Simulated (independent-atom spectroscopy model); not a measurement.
Model calculation of the angle-resolved photoelectron peak ratio of a uniform film on a substrate, with effective attenuation lengths from TPP-2M inelastic mean free paths (nominal band gaps) corrected for elastic scattering by the single-scattering albedo, Dirac-Hartree-Slater cross sections, magic-angle geometry in the dipole approximation. Angles are from the surface normal. Film AlAs (3.55 g/cm³) on SrTiO₃ (5.12 g/cm³), photon energy 1486.7 eV, peaks As 3p3/2 (film) and O 1s (substrate).

Attenuation lengths: 2.62 nm for the film peak in the film, 1.95 nm for the substrate peak in the film and 1.58 nm in the substrate.

Question: The model is R = R∞·[1 − exp(−d/(L_f cos θ))]/exp(−d/(L_s cos θ)), with L_f and L_s the lengths of the film and substrate peaks in the film, and R∞ = 0.6334 the ratio of the two bulk signals. How thick is the film?

| emission angle (°) | film/substrate ratio |
| --- | --- |
| 0 | 1.30 |
| 10 | 1.33 |
| 20 | 1.46 |
| 30 | 1.71 |
| 40 | 2.20 |
| 45 | 2.61 |
| 50 | 3.25 |
| 55 | 4.30 |

Answer: d = 2.4 nm. At normal emission 1 − exp(−d/L_f) = 0.600 and exp(−d/L_s) = 0.293, which gives R ≈ 1.30.
